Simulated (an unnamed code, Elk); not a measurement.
# Band structure of MgRh

```
Mg Rh
1.0
     3.09920    0.00000    0.00000
     0.00000    3.09920    0.00000
     0.00000    0.00000    3.09920
Mg Rh
1 1
Direct
  0.00000 0.00000 0.00000
  0.50000 0.50000 0.50000
```

Atoms are numbered in the order listed.

The cell is COD entry 1539836, as deposited and not checked against the literature; nothing was relaxed.

Spin polarisation is left out, and whether a magnetic state lies lower isn't shown here.

The calculation used DFT, TB-mBJ exchange potential with LDA correlation, all-electron APW+lo, Dirac cores, scalar-relativistic bands in Elk 11.2.3 with local patches.

The runs use a Γ-centred 11×11×11 k mesh, Fermi–Dirac smearing of 0.0272 eV, R·Kmax = 8 on the mean sphere radius, lmax = 10, no spin polarisation; local orbitals for empty d or f shells were added to the species files; the unnamed code's LAPW agrees with Elk's plain run of this crystal in finding no gap (where the two part, Elk's levels and gaps are left out).

Points in fractions of the reciprocal vectors of this cell: Γ (0, 0, 0), X (0, 0.5, 0), M (0.5, 0.5, 0), R (0.5, 0.5, 0.5). The path runs Γ–X–M–Γ–R–X–R–M. Energies are in eV from the Fermi level; (×n) counts levels within 4 meV of each other, which need not be degenerate by symmetry.

Task: Metal or insulator at this level of theory?

Result: No gap opens: metallic or semimetallic.

Task: Tabulate bands 9 to 16, counted from the lowest band of the run, along the path.

Result: 
```json
{"k (1/Å)": "0.00", "point": "Γ", "band 9": "-6.73", "band 10": "-2.85", "band 11": "-2.85", "band 12": "-0.47", "band 13": "-0.47", "band 14": "-0.47", "band 15": "8.78", "band 16": "8.78"}
{"k (1/Å)": "0.34", "point": "", "band 9": "-6.25", "band 10": "-2.73", "band 11": "-2.63", "band 12": "-0.75", "band 13": "-0.75", "band 14": "-0.44", "band 15": "6.16", "band 16": "9.46"}
{"k (1/Å)": "0.68", "point": "", "band 9": "-4.98", "band 10": "-2.49", "band 11": "-2.26", "band 12": "-1.24", "band 13": "-1.24", "band 14": "-0.38", "band 15": "3.12", "band 16": "10.02"}
{"k (1/Å)": "1.01", "point": "X", "band 9": "-3.94", "band 10": "-2.35", "band 11": "-2.32", "band 12": "-1.45", "band 13": "-1.45", "band 14": "-0.34", "band 15": "1.79", "band 16": "9.53"}
{"k (1/Å)": "1.27", "point": "", "band 9": "-3.67", "band 10": "-2.76", "band 11": "-2.22", "band 12": "-1.43", "band 13": "-0.94", "band 14": "-0.50", "band 15": "1.78", "band 16": "9.41"}
{"k (1/Å)": "1.52", "point": "", "band 9": "-3.34", "band 10": "-3.05", "band 11": "-1.69", "band 12": "-1.38", "band 13": "-0.86", "band 14": "-0.13", "band 15": "1.75", "band 16": "8.07"}
{"k (1/Å)": "1.77", "point": "", "band 9": "-3.75", "band 10": "-2.58", "band 11": "-1.33", "band 12": "-1.18", "band 13": "-0.56", "band 14": "0.61", "band 15": "1.56", "band 16": "5.82"}
{"k (1/Å)": "2.03", "point": "M", "band 9": "-3.89", "band 10": "-2.43", "band 11": "-1.31", "band 12": "-1.31", "band 13": "0.68", "band 14": "0.95", "band 15": "0.95", "band 16": "4.82"}
{"k (1/Å)": "2.39", "point": "", "band 9": "-3.72", "band 10": "-2.69", "band 11": "-1.22", "band 12": "-1.19", "band 13": "-0.74", "band 14": "-0.50", "band 15": "2.66", "band 16": "5.84"}
{"k (1/Å)": "2.74", "point": "", "band 9": "-4.75", "band 10": "-2.52", "band 11": "-1.90", "band 12": "-1.39", "band 13": "-0.96", "band 14": "-0.90", "band 15": "4.74", "band 16": "6.49"}
{"k (1/Å)": "3.10", "point": "", "band 9": "-6.18", "band 10": "-2.69", "band 11": "-2.61", "band 12": "-0.82", "band 13": "-0.64", "band 14": "-0.60", "band 15": "7.03", "band 16": "7.62"}
{"k (1/Å)": "3.46", "point": "Γ", "band 9": "-6.73", "band 10": "-2.85", "band 11": "-2.85", "band 12": "-0.47", "band 13": "-0.47", "band 14": "-0.47", "band 15": "8.78", "band 16": "8.78"}
{"k (1/Å)": "3.81", "point": "", "band 9": "-6.20", "band 10": "-2.65", "band 11": "-2.65", "band 12": "-0.70", "band 13": "-0.67", "band 14": "-0.67", "band 15": "7.71", "band 16": "7.71"}
{"k (1/Å)": "4.16", "point": "", "band 9": "-4.80", "band 10": "-2.15", "band 11": "-2.15", "band 12": "-1.20", "band 13": "-1.20", "band 14": "-1.11", "band 15": "6.50", "band 16": "6.50"}
{"k (1/Å)": "4.51", "point": "", "band 9": "-3.50", "band 10": "-2.33", "band 11": "-2.33", "band 12": "-0.92", "band 13": "-0.92", "band 14": "-0.41", "band 15": "5.83", "band 16": "5.83"}
{"k (1/Å)": "4.87", "point": "", "band 9": "-3.25", "band 10": "-2.97", "band 11": "-2.97", "band 12": "0.13", "band 13": "0.13", "band 14": "2.41", "band 15": "5.29", "band 16": "5.29"}
{"k (1/Å)": "5.22", "point": "R", "band 9": "-3.22", "band 10": "-3.22", "band 11": "-3.22", "band 12": "0.74", "band 13": "0.74", "band 14": "4.90", "band 15": "4.90", "band 16": "4.90"}
{"k (1/Å)": "5.50", "point": "", "band 9": "-3.26", "band 10": "-3.08", "band 11": "-2.99", "band 12": "0.15", "band 13": "0.45", "band 14": "3.56", "band 15": "4.00", "band 16": "5.81"}
{"k (1/Å)": "5.79", "point": "", "band 9": "-3.31", "band 10": "-2.69", "band 11": "-2.47", "band 12": "-0.85", "band 13": "-0.57", "band 14": "2.30", "band 15": "2.34", "band 16": "7.72"}
{"k (1/Å)": "6.08", "point": "", "band 9": "-3.18", "band 10": "-2.68", "band 11": "-2.15", "band 12": "-1.67", "band 13": "-1.05", "band 14": "0.71", "band 15": "1.89", "band 16": "9.31"}
{"k (1/Å)": "6.36", "point": "", "band 9": "-3.59", "band 10": "-2.78", "band 11": "-2.18", "band 12": "-1.66", "band 13": "-0.67", "band 14": "-0.56", "band 15": "1.79", "band 16": "9.44"}
{"k (1/Å)": "6.65", "point": "X", "band 9": "-3.94", "band 10": "-2.35", "band 11": "-2.32", "band 12": "-1.45", "band 13": "-1.45", "band 14": "-0.34", "band 15": "1.79", "band 16": "9.53"}
{"k (1/Å)": "8.08", "point": "R", "band 9": "-3.22", "band 10": "-3.22", "band 11": "-3.22", "band 12": "0.74", "band 13": "0.74", "band 14": "4.90", "band 15": "4.90", "band 16": "4.90"}
{"k (1/Å)": "8.42", "point": "", "band 9": "-3.40", "band 10": "-2.90", "band 11": "-2.90", "band 12": "-0.31", "band 13": "0.72", "band 14": "3.79", "band 15": "3.79", "band 16": "4.91"}
{"k (1/Å)": "8.76", "point": "", "band 9": "-3.74", "band 10": "-2.04", "band 11": "-2.04", "band 12": "-1.82", "band 13": "0.69", "band 14": "2.01", "band 15": "2.01", "band 16": "4.85"}
{"k (1/Å)": "9.10", "point": "M", "band 9": "-3.89", "band 10": "-2.43", "band 11": "-1.31", "band 12": "-1.31", "band 13": "0.68", "band 14": "0.95", "band 15": "0.95", "band 16": "4.82"}
```

Wall-clock times with 2 atoms in the input: unnamed code, 25 s on one thread (processor not recorded). The times give a sense of scale. Some hosts were shared, so the times are rough. The unnamed code was a development build.
